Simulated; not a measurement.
Consider the following.

InP:
```
InP
1.0
    4.20660     0.00000     0.00000
   -2.10330     3.64302     0.00000
    0.00000     0.00000     6.90240
In P
2 2
Cartesian
  2.10330   1.21434   3.45214
  0.00000   2.42868   0.00094
  2.10330   1.21434   6.03866
  0.00000   2.42868   2.58746
```

This is the PBE-relaxed structure. Tensor components refer to the Cartesian frame of this cell.

Q: All from PBE in a plane-wave PAW code, unless another level is named. Estimate the band gap.

A: 0.50 eV (direct).

Q: What about the formation energy from the elements (no fitted shifts)?

A: -0.24 eV/atom.

Q: Predict the hole effective mass, band 2 of 2 at the edge.

A: 0.044 along x, 1.1 along z (mₑ).

Space group P6_3mc (wurtzite). The workflow started from a Materials Project entry (that database holds measured and hypothetical structures alike); the Crystallography Open Database copy checked does not list it. It is not the phase usual at ambient conditions (space group No. 216). The PBE relaxation kept the symmetry of its start; whether a distortion lowers the energy is not shown. The references are the lowest solids computed at this level, not always the standard phases. Spin–orbit coupling is left out wherever it is not named.

Potentials: the later of the program's two PAW sets.
